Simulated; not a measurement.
Te:
```
Te
1.0
    3.14964     0.00000     0.00000
    0.00000     3.14964     0.00000
    0.00000     0.00000     3.14964
Te
1
Direct
  0.00000   0.00000   0.00000
```

Relaxed with PBEsol. Special points in fractions of this cell's reciprocal vectors: Γ (0.000, 0.000, 0.000); X (0.000, 0.500, 0.000); M (0.500, 0.500, 0.000); R (0.500, 0.500, 0.500).

List the band energies nearest the Fermi level at these points for plane-wave PAW PBEsol with spin–orbit coupling.

In eV from the Fermi level; about four levels below and three above (degenerate sets whole), none deeper than 8.9 eV; points with the same levels are listed once.

```csv
k,below,above
Γ,–,0.32 0.32 1.43 1.43 1.43 1.43
X,-6.52 -6.52,2.10 2.10 2.98 2.98
M,-5.09 -5.09 -4.58 -4.58,1.69 1.69 3.98 3.98
R,-2.99 -2.99 -2.99 -2.99,4.13 4.13 4.13 4.13
```

Space group Pm-3m (simple cubic). The start of the workflow was typed in or built on a structure type; neither database checked (COD, Materials Project) lists it. It is not the phase usual at ambient conditions (space group No. 152). The PBEsol relaxation kept the symmetry of its start; whether a distortion lowers the energy is not shown.

Potentials: the earlier of the program's two PAW sets. The files were generated under PBE; for other functionals the program regenerates the frozen cores, and for LDA and PBEsol the local potential too.
